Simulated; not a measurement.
A decomposition energy, worked out: LaLuF2

These are results of an electronic-structure code, DFT PBE, scalar-relativistic, plane waves, PAW, not measurements. Settings: cutoff 420 eV, Γ-centred meshes spaced at most about 0.3 Å⁻¹, and about 0.25 Å⁻¹ or finer for metals (2π included), Gaussian smearing. No spin polarisation.

The zero of energy is the elements' standard structures at the same level (F₂ as a molecule); no fitted shifts are applied.

These are static total energies at zero pressure.

A trial structure of LaLuF2 (reached from: MnAgO2 type (C2/m), changed on relaxing; relaxed: space group R-3m (No. 166), a = 3.517 Å, c = 23.782 Å) has a formation energy of -2.371 eV/atom. At its composition the lowest mixture among the elements and 3 reference phases computed alike (others may be missing) consists of these:

| phase | source | ΔE_f (eV/atom) |
| --- | --- | --- |
| La (solid) | element | 0.000 |
| Lu (solid) | element | 0.000 |
| LaF3 (P-3c1) | Materials Project | -4.139 |

Problem. Write the balanced decomposition and find its energy per atom, per formula unit and per mole of formula units.

Solution. Balancing La, Lu and F gives 3 LaLuF2 → La + 3 Lu + 2 LaF3. The left side holds 12 atoms, and the products take 1/12 (La), 3/12 (Lu) and 8/12 (LaF3) of them. The mixture therefore lies at 1/12 × (0.000) + 3/12 × (0.000) + 8/12 × (-4.139) = -2.759 eV/atom. The reaction energy is -2.759 − (-2.371) = -0.388 eV/atom. Times 4 atoms that is -1.552 eV per LaLuF2, and times 96.485 it is -150 kJ per mole of LaLuF2. Decomposition is downhill, so the trial structure is unstable against this mixture.
